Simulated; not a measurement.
CaTiO3 (cubic perovskite)

```
CELL_PARAMETERS angstrom
      3.80438     0.00000     0.00000
      0.00000     3.80438     0.00000
      0.00000     0.00000     3.80438
ATOMIC_POSITIONS crystal
  Ca 0.00000 0.00000 0.00000
  Ti 0.50000 0.50000 0.50000
  O  0.00000 0.50000 0.50000
  O  0.50000 0.50000 0.00000
  O  0.50000 0.00000 0.50000
```

The numbers are results of LDA (plane waves to 420 eV, PAW, scalar-relativistic), not measurements. Harmonic phonons by density-functional perturbation theory on a 8×8×8 k mesh, in cm⁻¹; i marks imaginary ones, q is in fractions of the reciprocal vectors of the cell shown, and the three acoustic modes at Γ are left out. The non-analytic (LO-TO) term is not included, so polar modes at Γ have their transverse values. CaTiO3 is run without spin polarisation. CaTiO3 was relaxed with its symmetry unable to fall. The PAW data are the program's earlier set. This is a high-temperature form of CaTiO3.

Problem. Is the structure dynamically stable at Γ, X = (0.5, 0.0, 0.0), M = (0.5, 0.5, 0.0), R = (0.5, 0.5, 0.5)?

Solution. Unstable at this level: the lowest mode is 221i cm⁻¹ at R = (0.5, 0.5, 0.5).

Problem. List the wavenumbers at Γ, X = (0.5, 0.0, 0.0), M = (0.5, 0.5, 0.0), R = (0.5, 0.5, 0.5), with degeneracies.

Solution. 
```tsv
q	wavenumbers (cm⁻¹)
Γ	147i (×3), 131 (×3), 185 (×3), 615 (×3)
X = (0.5, 0.0, 0.0)	39 (×2), 73 (×2), 140 (×2), 203, 204, 270, 285 (×2), 539, 596 (×2), 839
M = (0.5, 0.5, 0.0)	209i, 28i (×2), 77, 135, 237 (×2), 280 (×2), 443, 505 (×2), 576, 607, 883
R = (0.5, 0.5, 0.5)	221i (×3), 95 (×3), 429 (×3), 458 (×3), 578 (×2), 918
```
